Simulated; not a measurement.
Mn is taken in the cubic space group Fd-3m, origin choice 1 (No. 227), the diamond structure, Pearson symbol cF8. Lattice parameters: a = 4.883 Å, b = 4.883 Å, c = 4.883 Å, α = 90.00°, β = 90.00°, γ = 90.00°. Mn on 8a has 4 Mn at 2.114 Å (tetrahedral). (Neighbours: up to the widest gap in distance over summed covalent radii, below 1.35, at either atom.)

**Question.** List the strongest reflections for Fe Kα radiation (λ = 1.93735 Å).

**Answer.** Simulated powder pattern, Fe Kα, λ = 1.93735 Å (kinematic, ideal powder, no thermal factors, no anomalous dispersion; the 30 strongest lines at most, above 1 %, up to 2θ = 90°):

```csv
2θ (°),d (Å),I/Imax (%),hkl
40.20,2.819,100,(111)
68.27,1.726,61,(220)
82.29,1.472,36,(311)
```

The structure was relaxed: PBEsol, not spin-polarised, no dispersion term. This is a model phase: the elements were set into a structure type, and it need not exist. By spglib and pymatgen, symprec 0.01 Å.
